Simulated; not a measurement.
Input for the program (plane-wave DFT, PAW):

```yaml
crystal:
  lattice:
    - [1.8177733469, 1.0494919312, 4.9139344221]
    - [-1.8177733469, 1.0494919312, 4.9139344221]
    - [0.0, -2.0989838624, 4.9139344221]
  atoms:
    - { symbol: Ge, position: [0.0, 0.0, 0.0] }
    - { symbol: C, position: [0.5, 0.5, 0.5] }
    - { symbol: "N", position: [0.4132223252, 0.4132223252, 0.4132223252] }
    - { symbol: "N", position: [0.5867776748, 0.5867776748, 0.5867776748] }
basis:
  ecutwfc: 420
kpoints:
  mp_grid: { grid: [9, 9, 9] }
hamiltonian:
  xc: pbe
scf:
  occupations: { method: gaussian, width: 0.02 }
output:
  forces: true
  stress: true
  eigenvalues: true
```

It can be run as
```bash
dft run input.yaml --threads 1 --pin off --backend cpu --events-out ev --progress --plain --runs-dir out  # memory cap (--max-ram) not shown
```

All numbers below come from DFT PBE, scalar-relativistic, plane waves, PAW.

Abridged output:

```
Pseudopotentials: kind: paw
Pseudopotential: Ge, paw, valence charge 14, recommended cutoff 420 eV (normal)
Pseudopotential: C, paw, valence charge 4, recommended cutoff 420 eV (normal)
Pseudopotential: N, paw, valence charge 5, recommended cutoff 420 eV (normal)
Functional definition: PBE
Crystal: 4 atoms, lattice volume = 56.247 Å³
Basis set: ecut = 420 eV, 1091 PW (Γ), FFT grids on a1−a3, a2−a3, a3, exchange–correlation on 50×50×72 points (8 copies of the dense FFT grid, shifted against one another)
Bands: 18, of which v1, the nominal top of the filled ones, is band 14 counted from 1 (13 counted from 0)
Symmetry: 12 space group operations
Space group: R-3m (ITA 166), of the structure as read, at distance tolerance 3.8e-5 Å
k-points: 85 of 729
Initial density: superposition of atomic densities (neutral atoms: chi_scale 0, normalization atom), corrected by the library's trained network
Initial wavefunctions: pseudopotential atomic-orbital guess
Functional: x = pbe(κ = 0.804, μ = 0.21951497), c = pbe(β = 0.06672455)
SCF iter   1: F=—  HF=-5312.487483 eV  |F-HF|=—  |Δ(HF+E_count)|=         —  Δρ=2.40e-3  dr2=1.94e-3  ethr=1.77e-3  ⟨swp⟩=6.1  Hψ=7476  notcnv=0
SCF iter   2: F=—  HF=-5312.489256 eV  |F-HF|=—  |Δ(HF+E_count)|=   1.77e-3  Δρ=1.44e-3  dr2=8.53e-4  ethr=6.94e-6  ⟨swp⟩=2.1  Hψ=3235  notcnv=0
SCF iter   3: F=—  HF=-5312.489590 eV  |F-HF|=—  |Δ(HF+E_count)|=   3.34e-4  Δρ=7.49e-4  dr2=2.53e-4  ethr=3.04e-6  ⟨swp⟩=2.0  Hψ=2432  notcnv=0
SCF iter   4: F=—  HF=-5312.489814 eV  |F-HF|=—  |Δ(HF+E_count)|=   2.25e-4  Δρ=2.34e-4  dr2=2.30e-5  ethr=9.02e-7  ⟨swp⟩=2.1  Hψ=2100  notcnv=0
SCF iter   5: F=—  HF=-5312.489850 eV  |F-HF|=—  |Δ(HF+E_count)|=   3.51e-5  Δρ=5.77e-5  dr2=8.14e-7  ethr=8.23e-8  ⟨swp⟩=2.0  Hψ=2180  notcnv=0
SCF iter   6: F=-5312.489854 eV  HF=-5312.489854 eV  |F-HF|=1.11e-8  |Δ(HF+E_count)|=   4.00e-6  Δρ=1.43e-5  dr2=7.35e-8  ethr=3.57e-10  ⟨swp⟩=3.0  Hψ=6460  notcnv=0
SCF 1 converged in 6 iterations: F = -5312.489854 eV  dr2 = 7.35e-8
SCF converged after 6 iterations
Free energy (F): -5312.489854 eV
Harris-Foulkes:  -5312.489854 eV  (|F-HF|=1.11e-8)
Internal energy: -5312.489854 eV  (E = F + TS)
E sigma→0 (E₀):  -5312.489854 eV
Fermi energy:    6.424292 eV
--- Per-component energies (eV) ---
  E_band       = -222.814788
  E_kinetic    = 451.100385
  E_local      = -3218.058650  (includes V_loc(G=0)·N_el)
  E_nonlocal   = 531.187190
  E_hartree    = 1313.018387
  E_xc         = -239.532573
  E_vxc        = -270.564660  (∫ρ·V_xc dr)
  E_paw        = -2365.138038  (= ΣΔE_a)
  E_vpaw       = -342.526131  (= ΣTr[D̂ρ^β])
  E_aug_tail   = 0.000393  (compensation charges beyond the density's cutoff)
  E_ewald      = -1785.066948
  E_smearing   =  0.000000  (= −TS)
--- Forces (eV/Å), atoms counted from 1 ---
  atom   1  Ge     0.00000000     0.00000000     0.00000000
  atom   2  C      0.00000000     0.00000000     0.00000000
  atom   3  N      0.00000000     0.00000000     2.81110159
  atom   4  N      0.00000000     0.00000000    -2.81110159
--- Stress (GPa, compression-positive) ---
       -0.800482       0.000000       0.000000
        0.000000      -0.800482       0.000000
        0.000000       0.000000     -19.205007
  P = ⅓ Tr σ = -6.9353 GPa (-69.353 kbar)
--- Band table (eV; the first three rows and the last of 85) ---
  k-point 0: bands = ["-18.8295", "-18.8209", "-18.8209", "-18.8156", "-18.8156", "-12.9070", "-10.7762", "-4.6225", "0.7120", "1.0028", "1.0028", "3.5302", "3.9904", "3.9904", "8.2379", "8.9285", "8.9285", "11.0069"]
  k-point 1: bands = ["-18.8286", "-18.8215", "-18.8192", "-18.8171", "-18.8159", "-12.8674", "-10.7638", "-4.5146", "0.5887", "0.7525", "0.9837", "3.5515", "3.6812", "3.7998", "8.4369", "8.8738", "9.1676", "11.6716"]
  k-point 2: bands = ["-18.8278", "-18.8226", "-18.8193", "-18.8167", "-18.8148", "-12.7645", "-10.7323", "-4.1994", "-0.2134", "0.7200", "0.9399", "2.9541", "3.3717", "3.4880", "8.3972", "9.6401", "9.7320", "11.8305"]
  k-point 84: bands = ["-18.8284", "-18.8216", "-18.8192", "-18.8172", "-18.8159", "-12.6543", "-11.1788", "-3.5843", "-0.7259", "0.7021", "0.9444", "3.1140", "3.8458", "5.2689", "7.2148", "9.5050", "9.9253", "11.1767"]
```

Self-consistency was reached.

Time and hardware: the PBE single point behind this (4 atoms in its input) took 2.6 s (wall time) on one thread (processor not recorded). The program was a development build.
